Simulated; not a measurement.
CuCl₂:
```cif
data_Cl4Cu2
_chemical_formula_sum 'Cu2 Cl4'
_space_group_name_H-M_alt 'C2/m'
_space_group_IT_number 12
_space_group_name_Hall '-C 2y'
_cell_length_a 6.90647
_cell_length_b 3.26950
_cell_length_c 6.47455
_cell_angle_alpha 90.000
_cell_angle_beta 119.945
_cell_angle_gamma 90.000
loop_
_atom_site_label
_atom_site_type_symbol
_atom_site_symmetry_multiplicity
_atom_site_Wyckoff_symbol
_atom_site_fract_x
_atom_site_fract_y
_atom_site_fract_z
_atom_site_occupancy
Cu1 Cu 2 a 0.00000 0.00000 0.00000 1
Cl1 Cl 4 i 0.00068 0.50000 0.24222 1
```
(The calculation used a cell of 3 atoms; values per cell refer to that cell.)

Relaxed with r²SCAN+D4.

Tabulate the valence density and the electron localisation function along the shortest Cu–Cl contact (2.26 Å), r²SCAN+D4 (plane waves, PAW).



| distance from Cu (Å) | density (e/Å³) | ELF |
|---|---|---|
| 0.23 | 42.50 | 0.82 |
| 0.34 | 23.56 | 0.64 |
| 0.45 | 11.14 | 0.41 |
| 0.57 | 4.85 | 0.25 |
| 0.68 | 2.12 | 0.16 |
| 0.79 | 1.01 | 0.13 |
| 0.91 | 0.59 | 0.13 |
| 1.02 | 0.51 | 0.22 |
| 1.13 | 0.56 | 0.46 |
| 1.25 | 0.69 | 0.72 |
| 1.36 | 0.91 | 0.83 |
| 1.47 | 1.21 | 0.86 |
| 1.58 | 1.56 | 0.85 |
| 1.70 | 1.80 | 0.81 |
| 1.81 | 1.73 | 0.72 |
| 1.92 | 1.26 | 0.55 |
| 2.04 | 0.56 | 0.36 |

The density is the valence pseudo-density with augmentation charge, so density and ELF within about 1 Å of a nucleus are not all-electron values.

The workflow started from an entry of the Crystallography Open Database (COD). Its standing as an ambient phase is unchecked. The r²SCAN+D4 relaxation kept the symmetry of its start; whether a distortion lowers the energy is not shown. No spin polarisation was allowed.

Potentials: the later of the program's two PAW sets.
